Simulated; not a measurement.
Crystals of one structure type (diamond), relaxed and computed with an electronic-structure code at the PBE level (PAW).

| crystal | a (Å) | gap (eV) |
|---|---|---|
| C | 3.572 | 4.13 |
| Si | 5.470 | 0.61 |
| Ge | 5.761 | none |
| Sn | 6.656 | none |

Not the usual ambient phase: Sn, diamond. All cells were relaxed under the symmetry of their starts (and spin orders); stability against distortions was not tested throughout. Scalar-relativistic: spin–orbit coupling is off unless named, which matters more the heavier the elements.

Potentials: the later of the program's two PAW sets.
